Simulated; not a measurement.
**BaAlSiH: what changed settings do**

The reference input for the program (plane-wave DFT with PAW):

```yaml
crystal:
  lattice:
    - [4.3342275204, 0.0, 0.0]
    - [-2.1671137602, 3.7535511384, 0.0]
    - [0.0, 0.0, 5.262552]
  atoms:
    - { symbol: Ba, position: [0.0, 0.0, 0.000436] }
    - { symbol: Al, position: [0.66666667, 0.33333333, 0.465248] }
    - { symbol: Si, position: [0.33333333, 0.66666667, 0.542307] }
    - { symbol: H, position: [0.66666667, 0.33333333, 0.13491] }
basis:
  ecutwfc: 420
kpoints:
  mp_grid: { grid: [6, 6, 4] }
hamiltonian:
  xc: pbe
scf:
  occupations: { method: gaussian, width: 0.1 }
output:
  forces: true
  stress: true
  eigenvalues: true
```

Command:

```bash
dft run input.yaml --threads 1 --pin off --max-ram 1331MiB --backend cpu --events-out ev --progress --plain --runs-dir out
```

The run converges in 6 SCF iterations on 24 irreducible k-points: pressure -0.41 GPa, largest force 0.056 eV/Å, gap on the sampled k-points 0.79 eV.

The inputs are trials, many of them unsound on purpose. Their numbers show the effect of the settings and aren't properties of the material. Each trial's input is given as a difference from the reference's; energies are extrapolated to zero smearing where there is one, and pressure is positive in compression.

Trial 1:

```diff
 kpoints:
-  mp_grid: { grid: [6, 6, 4] }
+  mp_grid: { kspacing: 0.74 }
 hamiltonian:
-  xc: pbe
+  xc: pw92
 scf:
+  convergence: { dr2_threshold: "1e-8 eV" }
+relax:
+  adjacent_minimum: "off"
+  f_tol: 0.08
+  max_steps: 10
+  cell: { fix: [shape] }
```

How does this run end?

The relaxation ends after 6 steps and 36 SCF iterations, 18.2 meV per atom in free energy under its start, at 19.94 Å³/atom: pressure 0.01 GPa, largest force 0.035 eV/Å, gap on the sampled k-points 1.09 eV. It warns that the SCF threshold is loose for the stress.

Trial 2:

```diff
 hamiltonian:
-  xc: pbe
+  xc: revpbe
```

What does the program give?

The run converges in 6 SCF iterations on 24 irreducible k-points: pressure 0.68 GPa, largest force 0.059 eV/Å, gap on the sampled k-points 0.82 eV. Forces of revPBE on these PAW sets can be off by 10 %.

Trial 3:

```diff
 crystal:
+  symmetry: { detect: false }
 basis:
-  ecutwfc: 420
+  ecutwfc: "21 Ry"
 kpoints:
-  mp_grid: { grid: [6, 6, 4] }
+  mp_grid: { kspacing: 1.4 }
 scf:
+  n_extra_bands: 1
```

How does this run end?

The run converges in 8 SCF iterations on 4 irreducible k-points: energy 337 meV per atom above the reference, pressure -2.23 GPa, largest force 1.109 eV/Å, gap on the sampled k-points 1.09 eV. It warns that the cutoff lies under the recommended one, 420 eV for these potentials.

Trial 4 (volume scaled):

```diff
 crystal:
   lattice:
-    - [4.3342275204, 0.0, 0.0]
-    - [-2.1671137602, 3.7535511384, 0.0]
-    - [0.0, 0.0, 5.262552]
+    - [4.0976098808, 0.0, 0.0]
+    - [-2.0488049404, 3.5486342516, 0.0]
+    - [0.0, 0.0, 4.9752545227]
 basis:
-  ecutwfc: 420
+  ecutwfc: "16 Ha"
 kpoints:
-  mp_grid: { grid: [6, 6, 4] }
+  mp_grid: { kspacing: 0.57 }
 scf:
+  max_iter: 80
+  convergence: { dr2_threshold: "1e-6 eV" }
 output:
+  populations: true
```

What happens?

The run converges in 6 SCF iterations on 9 irreducible k-points: energy 115 meV per atom above the reference, pressure 12.01 GPa, largest force 0.514 eV/Å, gap on the sampled k-points 0.99 eV. It warns that the SCF threshold is loose for the forces; that the SCF threshold is loose for the stress.

Trial 5:

```diff
 basis:
-  ecutwfc: 420
+  ecutwfc: 160
 output:
+  populations: true
```

What happens?

The run converges in 6 SCF iterations on 24 irreducible k-points: energy 660 meV per atom above the reference, pressure 1.82 GPa (unreliable at so low a cutoff), largest force 0.376 eV/Å (unreliable too), gap on the sampled k-points 0.75 eV. It warns that the cutoff lies under the recommended one, 420 eV for these potentials.

Trial 6:

```diff
 hamiltonian:
-  xc: pbe
+  xc: pbesol
```

What does the program give?

The run converges in 6 SCF iterations on 24 irreducible k-points: pressure -2.19 GPa, largest force 0.111 eV/Å, gap on the sampled k-points 0.73 eV.

Trial 7:

```diff
 kpoints:
-  mp_grid: { grid: [6, 6, 4] }
+  mp_grid: { kspacing: 0.59 }
 hamiltonian:
-  xc: pbe
+  xc: lda
```

What happens?

The run converges in 6 SCF iterations on 7 irreducible k-points: pressure -3.59 GPa, largest force 0.053 eV/Å, gap on the sampled k-points 1.22 eV.

Wall times with 4 atoms in the input: LDA single point, 3.8 s; PBE single point (4 runs), 3 to 6.4 s each; revPBE single point, 7.2 s; PBEsol single point, 8.7 s; LDA cell relaxation, 17 s. They ran on one thread (processor not recorded). The times give a sense of scale, and aren't a controlled comparison. The program was a development build.
